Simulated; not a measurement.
## AcCl2 in the fluorite structure

Level of theory: DFT, LDA, scalar-relativistic, no spin polarisation; plane waves to 600 eV with PAW datasets, Γ-centred 8×8×8 mesh, 0.05 eV Gaussian smearing; PAW files: the program's generated set soft_2.

```
Ac Cl
1.0
     0.00000    3.45691    3.45691
     3.45691    0.00000    3.45691
     3.45691    3.45691    0.00000
Ac Cl
1 2
Direct
  0.00000 0.00000 0.00000
  0.25000 0.25000 0.25000
  0.75000 0.75000 0.75000
```

The start was a prototype's sites filled with these elements, not a measured cell.

The cell has space group Fm-3m (read at 0.01 Å). In it the stress is 0.00, 0.00, 0.00, 0.00, 0.00, 0.00 GPa and the largest force component 0.000 eV/Å. Each change below starts from this cell, without further relaxation. Stress is in GPa, positive in compression, in the order xx, yy, zz, yz, xz, xy; energies are counted from the cell above and are free energies with the smearing's entropy, which match forces and stress in a metal.

What happens when atom 3 (Cl) is moved by 0.02 Å along x?

The energy changes by 0.7 meV per cell, and the force on it along the shift is -0.072 eV/Å (−F/u = 3.58 eV/Å²). Stress: -0.01, 0.01, 0.01, 0.26, 0.00, 0.00.
| atom | Fx (eV/Å) | Fy | Fz |
| --- | --- | --- | --- |
| Ac1 | 0.048 | 0.000 | 0.000 |
| Cl2 | 0.024 | 0.000 | 0.000 |
| Cl3 | -0.072 | 0.000 | 0.000 |

What stress follows from an engineering strain of 2 % in xy, atoms carried along?

0.02, 0.02, 0.06, 0.00, 0.00, -0.75 GPa; the energy changes by 3.9 meV per cell.
```tsv
atom	Fx (eV/Å)	Fy	Fz
Ac1	0.000	0.000	0.000
Cl2	0.000	0.000	-0.132
Cl3	0.000	0.000	0.132
```
The change of the stress over the strain gives a clamped-atom stiffness of about 38 GPa for this component.
In a harmonic crystal the energy would rise by V(½Cε² − σ₀ε), with σ₀ the stress of the unstrained cell, = 3.9 meV, which matches.

These numbers lack spin–orbit coupling. The cell is a metal with an odd number of electrons, and spin polarisation wasn't tried.

Run times: 3 timed runs behind this (LDA single point; inputs of 3 atoms) took 10 to 14 s of wall time each, on 4 threads (processor not recorded). The program was a development build.
